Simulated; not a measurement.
Q: Monolayer HfGe2N4 (MA2Z4 (octahedral core, outer Z over the far inner Z)-type, P-3m1 in the vacuum cell, 7 atoms) is relaxed with plane-wave PAW PBE. What in-plane lattice and thickness result?

A: a = 3.165 Å; 7.25 Å between the outermost nuclei.

Band gap: 1.18 eV (direct). Valence-band maximum: at Γ. Conduction-band minimum: at Γ. Ionisation potential (Kohn–Sham): 6.34 eV. Electron affinity (Kohn–Sham): 5.16 eV. Electron effective mass, in the valley at Γ: 0.20 mₑ. Hole effective mass, in the valley at Γ: band 1: 0.94 mₑ; band 2: 0.26 mₑ.

The layer was typed in or built on a layer type; whether it exists free-standing was not checked. The cell was relaxed with PBE under the symmetry of its start; its stability against distortions is not shown here. The run is not spin-polarised. Scalar-relativistic: spin–orbit coupling is off unless named, which matters more the heavier the elements.

Potentials: the later of the program's two PAW sets.
